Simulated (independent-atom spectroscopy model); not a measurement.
Simulated ion backscattering from a thin film (Rutherford cross sections with L'Ecuyer screening, mean atomic weights, no energy loss or resonances); ideal resolution, and atoms about as light as the ion give no peak. Conditions: 2 MeV ⁴He ions, scattering angle 170°.

Task: Which composition gives this spectrum?

```tsv
energy (keV)	relative intensity
1131	3.1
1786	55.6
1844	100.0
```

In this model the signal per atom, relative to the largest, is 0.0314 for the peak at 1131, 0.556 for the peak at 1786, 1.00 for the peak at 1844.

A. CeSi₂Pt
B. CeSiPt
C. CeSiPt₃
D. CeSi₂Pt₂

Result: B. Assignments: 1131 Si, 1786 Ce, 1844 Pt. Intensity over signal per atom gives Si 3.1/0.0314 ≈ 100, Ce 55.6/0.556 ≈ 100, Pt 100.0/1.00 ≈ 100, in the ratio 1 : 1 : 1.
